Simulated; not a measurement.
The following input was run with an electronic-structure code.

```yaml
crystal:
  lattice:
    - [3.0524874365, 0.0, 0.0]
    - [-1.5262437182, 2.6435316648, 0.0]
    - [0.0, 0.0, 6.4268998534]
  atoms:
    - { symbol: Ti, position: [0.0, 0.0, 0.5] }
    - { symbol: B, position: [0.3333333333, 0.6666666667, 0.7443606942] }
    - { symbol: B, position: [0.3333333333, 0.6666666667, 0.2556393058] }
    - { symbol: B, position: [0.6666666667, 0.3333333333, 0.7443606942] }
    - { symbol: B, position: [0.6666666667, 0.3333333333, 0.2556393058] }
    - { symbol: Mo, position: [0.0, 0.0, 0.0] }
basis:
  ecutwfc: 420
kpoints:
  mp_grid: { grid: [15, 15, 6] }
  band_path:
    path:
      - [[0.0, 0.0, 0.0], [0.5, 0.0, 0.0], [0.33333333, 0.33333333, 0.0], [0.0, 0.0, 0.0], [0.0, 0.0, 0.5], [0.5, 0.0, 0.5], [0.33333333, 0.33333333, 0.5], [0.0, 0.0, 0.5]]
      - [[0.5, 0.0, 0.5], [0.5, 0.0, 0.0]]
      - [[0.33333333, 0.33333333, 0.5], [0.33333333, 0.33333333, 0.0]]
    npoints: 14
hamiltonian:
  xc: pbesol
scf:
  occupations: { method: gaussian, width: 0.1 }
  n_extra_bands: 15
output:
  forces: true
  stress: true
  eigenvalues: true
  populations: true
  dos: { projected: true, de: 0.02, nscf_kmesh: { grid: [23, 23, 9] } }
  bader: true
  write_density: true
  write_potential: true
  elf: true
  volumetric_format: npy
```

Run as
```bash
dft run input.yaml --threads 1 --pin off --max-ram 2560MiB --backend cpu --events-out ev --progress --plain --runs-dir out
```

Level of theory: DFT PBEsol, scalar-relativistic, plane waves, PAW.

Abridged output:

```
scf.n_extra_bands = 15 over 19 filled bands (N_el = 38.0): the run solves 34 bands
Pseudopotentials: kind: paw
Pseudopotential: Ti, paw, valence charge 12, recommended cutoff 420 eV (normal)
Pseudopotential: B, paw, valence charge 3, recommended cutoff 420 eV (normal)
Pseudopotential: Mo, paw, valence charge 14, recommended cutoff 420 eV (normal)
Functional definition: PBEsol
Crystal: 6 atoms, lattice volume = 51.861 Å³
Basis set: ecut = 420 eV, 993 PW (Γ), exchange–correlation on 48×48×90 points (8 copies of the dense FFT grid, shifted against one another)
Bands: 34, of which v1, the nominal top of the filled ones, is band 19 counted from 1 (18 counted from 0)
Symmetry: 24 space group operations
Space group: P6/mmm (ITA 191), of the structure as read, at distance tolerance 3.7e-5 Å
k-points: 108 of 1350
Initial density: superposition of atomic densities (neutral atoms: chi_scale 0, normalization atom), corrected by the library's trained network
Initial wavefunctions: pseudopotential atomic-orbital guess
Functional: x = pbesol(κ = 0.804, μ = 0.12345679), c = pbesol(β = 0.046)
SCF iter   1: F=—  HF=-7986.551639 eV  |F-HF|=—  |Δ(HF+E_count)|=         —  Δρ=7.53e-3  dr2=5.16e-2  ethr=1.77e-3  ⟨swp⟩=5.0  Hψ=15506  notcnv=0  defer=189
SCF iter   2: F=—  HF=-7986.546368 eV  |F-HF|=—  |Δ(HF+E_count)|=   5.27e-3  Δρ=4.31e-3  dr2=1.98e-2  ethr=1.36e-4  ⟨swp⟩=1.4  Hψ=4581  notcnv=0  defer=206
SCF iter   3: F=—  HF=-7986.543218 eV  |F-HF|=—  |Δ(HF+E_count)|=   3.15e-3  Δρ=5.45e-4  dr2=3.41e-4  ethr=5.20e-5  ⟨swp⟩=1.8  Hψ=3724  notcnv=0  defer=206
SCF iter   4: F=—  HF=-7986.543142 eV  |F-HF|=—  |Δ(HF+E_count)|=   7.58e-5  Δρ=1.34e-4  dr2=1.30e-5  ethr=8.97e-7  ⟨swp⟩=2.4  Hψ=3997  notcnv=0  defer=206
SCF iter   5: F=—  HF=-7986.543154 eV  |F-HF|=—  |Δ(HF+E_count)|=   1.23e-5  Δρ=2.10e-5  dr2=3.78e-7  ethr=3.41e-8  ⟨swp⟩=2.1  Hψ=3817  notcnv=0  defer=206
SCF iter   6: F=-7986.543154 eV  HF=-7986.543154 eV  |F-HF|=3.89e-8  |Δ(HF+E_count)|=   4.81e-8  Δρ=5.31e-6  dr2=4.52e-8  ethr=2.63e-10  ⟨swp⟩=11.3  Hψ=21065  notcnv=0
SCF 1 converged in 6 iterations: F = -7986.543154 eV  dr2 = 4.52e-8
SCF converged after 6 iterations
Free energy (F): -7986.543154 eV
Harris-Foulkes:  -7986.543154 eV  (|F-HF|=3.89e-8)
Internal energy: -7986.532441 eV  (E = F + TS)
E sigma→0 (E₀):  -7986.537797 eV
Entropy (-TS):   -0.010713 eV (-1.786 meV/atom)
Fermi energy:    17.409716 eV
--- Per-component energies (eV) ---
  E_band       = -122.282512
  E_kinetic    = 919.551610
  E_local      = -1688.276201  (includes V_loc(G=0)·N_el)
  E_nonlocal   = 196.874433
  E_hartree    = 643.033299
  E_xc         = -412.821336
  E_vxc        = -510.035706  (∫ρ·V_xc dr)
  E_paw        = -4468.264706  (= ΣΔE_a)
  E_vpaw       = -326.464944  (= ΣTr[D̂ρ^β])
  E_aug_tail   = 0.000140  (compensation charges beyond the density's cutoff)
  E_ewald      = -3177.037207
  E_core_change = 0.407527  (= ΣΔE_core)
  E_smearing   = -0.010713  (= −TS)
--- Forces (eV/Å), atoms counted from 1 ---
  atom   1  Ti     0.00000000     0.00000000     0.00000000
  atom   2  B      0.00000000     0.00000000     0.01763015
  atom   3  B      0.00000000     0.00000000    -0.01763015
  atom   4  B      0.00000000     0.00000000     0.01763015
  atom   5  B      0.00000000     0.00000000    -0.01763015
  atom   6  Mo     0.00000000     0.00000000     0.00000000
--- Stress (GPa, compression-positive) ---
       -5.314994       0.000000       0.000000
        0.000000      -5.314994       0.000000
        0.000000       0.000000      -7.192457
  P = ⅓ Tr σ = -5.9408 GPa (-59.408 kbar)
--- Band table (eV; the first three rows and the last of 108) ---
  k-point 0: bands = ["-44.4081", "-39.5191", "-18.7340", "-18.2562", "-18.2562", "-16.1448", "-15.6813", "-15.6813", "3.0957", "5.2975", "8.7996", "13.2705", "13.2705", "13.4873", "14.5053", "15.5490", "15.5490", "15.9290", "15.9290", "16.4768", "16.4768", "18.2972", "18.4454", "18.4454", "20.5210", "20.5210", "22.1633", "22.1633", "22.2691", "23.2799", "25.5954", "26.2641", "26.4686", "27.7043"]
  k-point 1: bands = ["-44.4081", "-39.5191", "-18.7328", "-18.2562", "-18.2562", "-16.1467", "-15.6813", "-15.6813", "3.1975", "5.0583", "9.1248", "12.9318", "13.3309", "13.3309", "14.9545", "15.4131", "15.4131", "15.6277", "15.6277", "17.0899", "17.0899", "18.1077", "18.1733", "18.1733", "20.3293", "20.3293", "22.2737", "22.6085", "22.6085", "23.2737", "25.5958", "26.4683", "26.5747", "27.2888"]
  k-point 2: bands = ["-44.4081", "-39.5191", "-18.7303", "-18.2562", "-18.2562", "-16.1506", "-15.6813", "-15.6813", "3.4894", "4.5385", "9.8954", "11.9939", "13.4855", "13.4855", "14.8562", "14.8562", "15.5842", "15.8234", "15.8234", "17.6657", "17.6675", "17.6675", "17.9299", "17.9299", "19.8245", "19.8245", "22.2830", "23.2612", "23.6520", "23.6520", "25.5966", "26.2604", "26.2604", "26.4679"]
  k-point 107: bands = ["-44.3362", "-39.4606", "-18.6392", "-18.6392", "-18.6103", "-16.0602", "-15.9533", "-15.9533", "7.7801", "7.7801", "8.1838", "8.1838", "9.7804", "10.1681", "13.4614", "13.4614", "13.4821", "13.4821", "18.0781", "19.1544", "19.1544", "19.2249", "19.5403", "19.5403", "22.8270", "22.8270", "22.9712", "22.9712", "25.2042", "25.9663", "27.3551", "27.3551", "27.9825", "27.9825"]
--- Löwdin populations: 6 sites ---
  site symbol q [e]
     0     Ti     11.1828
     1      B      3.3451
     2      B      3.3451
     3      B      3.3451
     4      B      3.3451
     5     Mo     13.3509
  spilling = 0.002263 (of n_electrons = 38.000000)
--- Bader charges: 6 sites ---
  site symbol charge [e]  shift [e]
     0     Ti      1.4040     0.0023
     1      B     -0.5833     0.0004
     2      B     -0.5832     0.0004
     3      B     -0.5832     0.0004
     4      B     -0.5832     0.0004
     5     Mo      0.9288     0.0006
  estimated error of the sums over rays = 7.6e-4 e
```

Self-consistency was reached.

The run took 57 s on 1 thread of Arm Neoverse V2, on a shared host, peak memory 0.54 GiB.